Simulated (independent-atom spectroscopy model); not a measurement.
## X-ray reflectivity of VO₂ / MoS₂ / Fe / SiO₂

Model calculation of the specular X-ray reflectivity by Parratt recursion with Névot-Croce roughness and Henke factors; no beam divergence or background; θ is the grazing angle of incidence, not 2θ. Photon energy 6930.3 eV; layers from the top.

```csv
layer,density (g/cm³),thickness (nm),roughness of its top (nm)
VO₂,4.27,25.4,0.69
MoS₂,4.85,2.55,0.85
Fe,7.1,10.6,0.72
SiO₂,2.2,substrate,0.71
```

(θ (°), log₁₀ R): (0.080, -0.02), (0.110, -0.02), (0.140, -0.03), (0.170, -0.04), (0.200, -0.05), (0.230, -0.06), (0.260, -0.08), (0.290, -0.11), (0.320, -0.18), (0.350, -0.52), (0.380, -0.71), (0.410, -0.61), (0.440, -2.04), (0.470, -1.06), (0.500, -1.09), (0.530, -2.06), (0.560, -2.10), (0.590, -1.76), (0.620, -2.31), (0.650, -2.55), (0.680, -2.01), (0.710, -2.15), (0.740, -3.25), (0.770, -2.75), (0.800, -2.25), (0.830, -2.37), (0.860, -3.20), (0.890, -3.44), (0.920, -2.70), (0.950, -2.75), (0.980, -3.39), (1.010, -3.89), (1.040, -3.13), (1.070, -3.13), (1.100, -3.76), (1.130, -4.07), (1.160, -3.34), (1.190, -3.30), (1.220, -3.82), (1.250, -5.06), (1.280, -3.64), (1.310, -3.44), (1.340, -3.70), (1.370, -4.84), (1.400, -4.39), (1.430, -3.87), (1.460, -3.95), (1.490, -4.56), (1.520, -4.89), (1.550, -4.29)

The reflectivity stays below one half from 0.35° on. Away from its ends the grid shows 11 minima deeper than 0.02 in log₁₀ R, and log₁₀ R is -4.3 at 1.55°.
